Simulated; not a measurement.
Consider the following.

BP:
```
CELL_PARAMETERS angstrom
      2.69076     0.00000     0.00000
      0.00000     2.69076     0.00000
      0.00000     0.00000     2.69076
ATOMIC_POSITIONS crystal
  B  0.00000 0.00000 0.00000
  P  0.50000 0.50000 0.50000
```

This is the PBEsol-relaxed structure.

**Question.** All from PBEsol in a plane-wave PAW code, unless another level is named. Predict the electronic character.

**Answer.** metallic (no gap).

**Question.** And the density of states at the Fermi level?

**Answer.** 0.39 states/eV per atom (mean over ±0.08 eV).

**Question.** Next, the formation energy from the elements (no fitted shifts)?

**Answer.** 1.30 eV/atom.

Space group Pm-3m (CsCl type). The start of the workflow was typed in or built on a structure type; neither database checked (COD, Materials Project) lists it. It is not the phase usual at ambient conditions (space group No. 216). The PBEsol relaxation kept the symmetry of its start. At this level the phase is dynamically unstable (imaginary phonons). The volume moved by 16 % from the start of the relaxation. Its formation energy is positive at this level, so the cell may be metastable or incomplete. The references are the lowest solids computed at this level, not always the standard phases.

Potentials: the earlier of the program's two PAW sets. The files were generated under PBE; for other functionals the program regenerates the frozen cores, and for LDA and PBEsol the local potential too.
